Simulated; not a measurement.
Input file for the program:

Input:
```yaml
crystal:
  lattice:
    - [2.8647579118, 0.0, 0.0]
    - [-1.4323789559, 2.4809531273, 0.0]
    - [0.0, 0.0, 12.841329]
  atoms:
    - { symbol: Al, position: [0.3333333333, 0.6666666667, 0.75], spin: 0.0 }
    - { symbol: Al, position: [0.6666666667, 0.3333333333, 0.25], spin: 0.0 }
    - { symbol: V, position: [0.3333333333, 0.6666666667, 0.086], spin: 2.0 }
    - { symbol: V, position: [0.6666666667, 0.3333333333, 0.586], spin: 2.0 }
    - { symbol: V, position: [0.6666666667, 0.3333333333, 0.914], spin: 2.0 }
    - { symbol: V, position: [0.3333333333, 0.6666666667, 0.414], spin: 2.0 }
    - { symbol: C, position: [0.0, 0.0, 0.0], spin: 0.0 }
    - { symbol: C, position: [0.0, 0.0, 0.5], spin: 0.0 }
kpoints:
  mp_grid: { grid: [10, 10, 2] }
basis: { xc_grid: 2 }
hamiltonian:
  xc: pbe
  pseudopotentials: { kind: paw }
magnetization: { spin_polarized: true }
scf:
  occupations: { method: gaussian, width: 0.05 }
relax:
  f_tol: 0.02
  max_steps: 150
  cell: {}
output: { eigenvalues: true, populations: true }
```

Output (shortened):

```
Pseudopotential: Al, paw, valence charge 3
Pseudopotential: V, paw, valence charge 13
Pseudopotential: C, paw, valence charge 4
Functional definition: PBE
Crystal: 8 atoms, lattice volume = 91.268 Å³
Basis set: ecut = 420 eV, 1771 PW (Γ), exchange–correlation on 40×40×180 points (8 copies of the dense FFT grid, shifted against one another)
Bands: 45, of which v1, the nominal top of the filled ones, is band 33 counted from 1 (32 counted from 0)
Symmetry: 24 space group operations
Space group: P63/mmc (ITA 194), of the structure as read, at distance tolerance 4.5e-5 Å
k-points: 28 of 200
Starting moments: Σ|m| = 8 μB on 4 of 8 sites
Mixer restart at iter 1: flushing history
spin=Collinear: Kerker preconditioning applied to the charge; magnetization (m = ρ↑ − ρ↓) channel mixes plain (no charge-response kernel on spin).
WARN: the starting moments were not kept: the SCF closed with an absolute magnetisation of 1.8e-6 μB, where they sum to 8 μB in size (4 sites) …
SCF 1 converged in 14 iterations: F = -13230.639311 eV  dr2 = 1.32e-10
relax step   1: F+E_penalty+E_count = -13230.63931070 eV  Δ(F+E_penalty+E_count) = +0.000e0 eV  max|allowed force component| = 2.501e-1 eV/Å  Δτ_max = 0.0000 Å  P = +10.580 GPa  Ω = 91.268 Å³  (14 SCF iters, dr2 threshold 1.00e-7 eV, accepted)
Crystal: 8 atoms, lattice volume = 95.726 Å³
Basis set: ecut = 420 eV, 1879 PW (Γ), exchange–correlation on 40×40×180 points (8 copies of the dense FFT grid, shifted against one another)
Starting moments: Σ|m| = 8 μB on 4 of 8 sites; this step starts from the density that it was given
spin=Collinear: Kerker preconditioning applied to the charge; magnetization (m = ρ↑ − ρ↓) channel mixes plain (no charge-response kernel on spin).
the starting moments were not kept: the SCF closed with an absolute magnetisation of 9.7e-6 μB, where they sum to 8 μB in size (4 sites) …
SCF 2 converged in 9 iterations: F = -13230.771212 eV  dr2 = 5.91e-8
relax step   2: F+E_penalty+E_count = -13230.77121163 eV  Δ(F+E_penalty+E_count) = -1.319e-1 eV  max|allowed force component| = 3.107e-1 eV/Å  Δτ_max = 0.0228 Å  P = +1.334 GPa  Ω = 95.726 Å³  energy of the carried Pulay correction = -5.781e-3 eV  (9 SCF …
Crystal: 8 atoms, lattice volume = 95.946 Å³
spin=Collinear: Resta preconditioning applied to the charge; magnetization (m = ρ↑ − ρ↓) channel mixes plain (no charge-response kernel on spin).
the starting moments were not kept: the SCF closed with an absolute magnetisation of 1.5e-5 μB, where they sum to 8 μB in size (4 sites) …
SCF 3 converged in 8 iterations: F = -13230.778874 eV  dr2 = 1.46e-9
relax step   3: F+E_penalty+E_count = -13230.77887447 eV  Δ(F+E_penalty+E_count) = -7.663e-3 eV  max|allowed force component| = 6.921e-2 eV/Å  Δτ_max = 0.0086 Å  P = +0.227 GPa  Ω = 95.946 Å³  energy of the carried Pulay correction = -6.059e-3 eV  (8 SCF …
Crystal: 8 atoms, lattice volume = 95.962 Å³
spin=Collinear: Resta preconditioning applied to the charge; magnetization (m = ρ↑ − ρ↓) channel mixes plain (no charge-response kernel on spin).
the starting moments were not kept: the SCF closed with an absolute magnetisation of 6.2e-6 μB, where they sum to 8 μB in size (4 sites) …
SCF 4 converged in 7 iterations: F = -13230.779248 eV  dr2 = 2.51e-8
relax step   4: F+E_penalty+E_count = -13230.77924825 eV  Δ(F+E_penalty+E_count) = -3.738e-4 eV  max|allowed force component| = 6.916e-4 eV/Å  Δτ_max = 0.0027 Å  P = +0.003 GPa  Ω = 95.962 Å³  energy of the carried Pulay correction = -6.079e-3 eV  (7 SCF …
Crystal: 8 atoms, lattice volume = 95.962 Å³
spin=Collinear: Resta preconditioning applied to the charge; magnetization (m = ρ↑ − ρ↓) channel mixes plain (no charge-response kernel on spin).
the starting moments were not kept: the SCF closed with an absolute magnetisation of 5.6e-9 μB, where they sum to 8 μB in size (4 sites) …
SCF 5 converged in 9 iterations: F = -13230.786683 eV  dr2 = 1.81e-11
relax step   5: F+E_penalty+E_count = -13230.78668343 eV  Δ(F+E_penalty+E_count) = -7.435e-3 eV  max|allowed force component| = 1.855e-5 eV/Å  Δτ_max = 0.0000 Å  P = +0.097 GPa  Ω = 95.962 Å³  stress off target by 9.74e-2 GPa  SCF on the basis re-selected at …
Crystal: 8 atoms, lattice volume = 96.011 Å³
spin=Collinear: Resta preconditioning applied to the charge; magnetization (m = ρ↑ − ρ↓) channel mixes plain (no charge-response kernel on spin).
the starting moments were not kept: the SCF closed with an absolute magnetisation of 4.2e-6 μB, where they sum to 8 μB in size (4 sites) …
SCF 6 converged in 7 iterations: F = -13230.786639 eV  dr2 = 8.00e-10
relax step   6: F+E_penalty+E_count = -13230.78663928 eV  Δ(F+E_penalty+E_count) = +4.416e-5 eV  max|allowed force component| = 4.220e-5 eV/Å  Δτ_max = 0.0002 Å  P = +0.008 GPa  Ω = 96.011 Å³  energy of the carried Pulay correction = -6.008e-5 eV  (7 SCF …
Crystal: 8 atoms, lattice volume = 96.011 Å³
spin=Collinear: Resta preconditioning applied to the charge; magnetization (m = ρ↑ − ρ↓) channel mixes plain (no charge-response kernel on spin).
the starting moments were not kept: the SCF closed with an absolute magnetisation of 3.5e-7 μB, where they sum to 8 μB in size (4 sites) …
SCF 7 converged in 5 iterations: F = -13230.786726 eV  dr2 = 3.64e-11
relax step   7: F+E_penalty+E_count = -13230.78672595 eV  Δ(F+E_penalty+E_count) = -8.667e-5 eV  max|allowed force component| = 5.236e-5 eV/Å  Δτ_max = 0.0000 Å  P = +0.008 GPa  Ω = 96.011 Å³  stress off target by 1.43e-2 GPa  SCF on the basis re-selected at …
the relaxation's final electronic state is not compared with the one that a single-point calculation of its input finds at the relaxed geometry …
SCF converged after 5 iterations
Stability not checked: this state was not tested for a lower state beside it, because too few of the mixer's solves of this state at the end of the SCF gave a …
Magnetization:  0.0000 μB (33.0000 up, 33.0000 down)
Absolute magnetization: 0.0000 μB (∫|ρ↑−ρ↓|, with the PAW one-centre terms)
Spin contamination: 0.0000 ħ² per cell (⟨S²⟩ above its minimum at these occupations)
Per-site moments (μB) at R_I (Å): [(1.1873519360015323e-8, 1.1296842330223484), (1.1873519522375075e-8, 1.1296842330223487), (-4.5755359743354044e-8, 0.8314656857205631), (-4.5755359538306604e-8, 0.8314656857205626), (-4.575535967550853e-8, …
Free energy (F): -13230.786726 eV
Harris-Foulkes:  -13230.786726 eV  (|F-HF|=3.64e-11)
Internal energy: -13230.784095 eV  (E = F + TS)
E sigma→0 (E₀):  -13230.785411 eV
Entropy (-TS):   -0.002631 eV (-0.329 meV/atom)
Fermi energy:    13.687005 eV
--- Per-component energies (eV) ---
  E_band       = -669.117914
  E_kinetic    = 1575.263274
  E_local      = -6592.933927  (includes V_loc(G=0)·N_el)
  E_nonlocal   = -114.083972
  E_hartree    = 3057.657969
  E_xc         = -701.952274
  E_vxc        = -844.752457  (∫ρ·V_xc dr)
  E_paw        = -5581.659970  (= ΣΔE_a)
  E_vpaw       = -807.928346  (= ΣTr[D̂ρ^β])
  E_aug_tail   = 0.000997  (compensation charges beyond the density's cutoff)
  E_ewald      = -4873.076192
  E_smearing   = -0.002631  (= −TS)
  E_closure    =  0.000000  (closes the sum)
  Σ components = -13230.786726   (vs F -13230.786726, Δ=0.00e0)
--- Forces (eV/Å), atoms counted from 1 ---
  atom   1  Al     0.00000000     0.00000000     0.00000000
  atom   2  Al     0.00000000     0.00000000     0.00000000
  atom   3  V      0.00000000     0.00000000     0.00005236
  atom   4  V      0.00000000     0.00000000     0.00005236
  atom   5  V      0.00000000     0.00000000    -0.00005236
  atom   6  V      0.00000000     0.00000000    -0.00005236
  atom   7  C      0.00000000     0.00000000     0.00000000
  atom   8  C      0.00000000     0.00000000     0.00000000
  max |Σ_I F_I| component: 7.63e-17 eV/Å
--- Stress (GPa, compression-positive) ---
        0.004815       0.000000       0.000000
        0.000000       0.004815       0.000000
        0.000000       0.000000       0.014286
  P = ⅓ Tr σ = 0.0080 GPa (0.080 kbar)
--- Band table (eV; the first three rows and the last of 56) ---
  k-point 0 ↑: bands = ["-50.6745", "-50.6744", "-50.6136", "-50.6135", "-24.7200", "-24.7179", "-24.3794", "-24.3773", "-24.3416", "-24.3416", "-24.3415", "-24.3415", "-24.3004", "-24.3004", "-24.3004", "-24.3004", "1.1152", "1.2025", "4.7246", "5.3231", …
  k-point 1 ↑: bands = ["-50.6745", "-50.6745", "-50.6136", "-50.6136", "-24.7189", "-24.7189", "-24.3783", "-24.3783", "-24.3416", "-24.3416", "-24.3416", "-24.3416", "-24.3004", "-24.3004", "-24.3004", "-24.3004", "1.1577", "1.1577", "4.9842", "4.9842", …
  k-point 2 ↑: bands = ["-50.6686", "-50.6686", "-50.6103", "-50.6103", "-24.7109", "-24.7090", "-24.4035", "-24.4022", "-24.3546", "-24.3538", "-24.3533", "-24.3533", "-24.3289", "-24.3288", "-24.3042", "-24.3041", "1.2763", "1.3534", "4.9546", "5.4904", …
  k-point 27 ↓: bands = ["-50.5948", "-50.5948", "-50.5870", "-50.5870", "-24.6645", "-24.6645", "-24.6289", "-24.6289", "-24.5980", "-24.5980", "-24.4979", "-24.4979", "-24.4175", "-24.4175", "-24.3956", "-24.3956", "3.0951", "3.0951", "8.4117", "8.4117", …
--- Relaxed structure (5 steps of the walk, 5 accepted, 2 SCFs on fresh bases) ---
  F+E_penalty+E_count = -13230.78672595 eV   max|allowed force component| = 5.236e-5 eV/Å   (the final SCF, on the basis selected at the relaxed cell)
  cell:  # Å, volume = 96.0113 Å³
    - [2.906380513440601, 0.0, 0.0]
    - [-1.4531902567203006, 2.5169993577036203, 0.0]
    - [0.0, 0.0, 13.124625880739515]
  atoms:
    - { symbol: Al, position: [0.33333333333333337, 0.6666666666666667, 0.75] }
    - { symbol: Al, position: [0.6666666666666667, 0.33333333333333337, 0.25] }
    - { symbol: V, position: [0.33333333333333337, 0.6666666666666667, 0.08509257839074792] }
    - { symbol: V, position: [0.6666666666666667, 0.33333333333333337, 0.5850925783907478] }
    - { symbol: V, position: [0.6666666666666667, 0.33333333333333337, 0.914907421609252] }
    - { symbol: V, position: [0.33333333333333337, 0.6666666666666667, 0.4149074216092521] }
    - { symbol: C, position: [0.0, 0.0, 0.0] }
    - { symbol: C, position: [0.0, 0.0, 0.5] }
--- Löwdin populations: 8 sites ---
  site symbol       q [e]    m [muB]
     0     Al      3.3673     0.0000
     1     Al      3.3673     0.0000
     2      V     12.3327     0.0000
     3      V     12.3327     0.0000
     4      V     12.3327     0.0000
     5      V     12.3327     0.0000
     6      C      4.7496     0.0000
     7      C      4.7496     0.0000
  spilling = 0.006600 (of n_electrons = 66.000000)
```

Cost: about 2.2 core-minutes (a rough figure) on shared cores.

Space group P6_3/mmc. Symmetry was held in the PBE relaxation. The workflow began spin-polarised and lost its moments.

Potentials: the later of the program's two PAW sets.

The program is a plane-wave DFT code.
